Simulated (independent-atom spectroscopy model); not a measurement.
## X-ray reflectivity of Ag / WSe₂ / BaTiO₃ / SrTiO₃

Calculated: specular X-ray reflectivity by Parratt recursion with Névot-Croce roughness and Henke factors; no beam divergence or background; θ is the grazing angle of incidence, not 2θ. Photon energy 10000 eV; layers from the top.

```tsv
layer	density (g/cm³)	thickness (nm)	roughness of its top (nm)
Ag	9.21	2.89	0.52
WSe₂	8.95	41.9	0.45
BaTiO₃	5.68	1.85	0.62
SrTiO₃	5.12	substrate	0.62
```

```
θ (°)  log₁₀ R
 0.07    -0.01
 0.09    -0.02
 0.11    -0.02
 0.13    -0.02
 0.15    -0.03
 0.17    -0.03
 0.19    -0.04
 0.21    -0.05
 0.23    -0.05
 0.25    -0.07
 0.27    -0.09
 0.29    -0.13
 0.31    -0.40
 0.33    -0.61
 0.35    -0.88
 0.37    -0.97
 0.39    -1.27
 0.41    -1.14
 0.43    -1.50
 0.45    -1.49
 0.47    -1.45
 0.49    -1.78
 0.51    -1.77
 0.53    -1.69
 0.55    -1.96
 0.57    -2.07
 0.59    -1.92
 0.61    -2.07
 0.63    -2.33
 0.65    -2.21
 0.67    -2.20
 0.69    -2.45
 0.71    -2.53
 0.73    -2.41
 0.75    -2.52
 0.77    -2.77
 0.79    -2.72
 0.81    -2.66
 0.83    -2.84
 0.85    -3.03
 0.87    -2.93
 0.89    -2.93
 0.91    -3.16
 0.93    -3.27
 0.95    -3.16
 0.97    -3.22
 0.99    -3.46
 1.01    -3.51
 1.03    -3.41
 1.05    -3.52
 1.07    -3.76
 1.09    -3.75
 1.11    -3.67
 1.13    -3.81
 1.15    -4.04
 1.17    -3.98
 1.19    -3.92
 1.21    -4.10
 1.23    -4.29
 1.25    -4.18
```

The reflectivity stays below one half from 0.31° on. Away from its ends the grid shows 13 minima deeper than 0.02 in log₁₀ R, and log₁₀ R is -4.2 at 1.25°. Above the critical angle this step would barely resolve the fastest fringes.
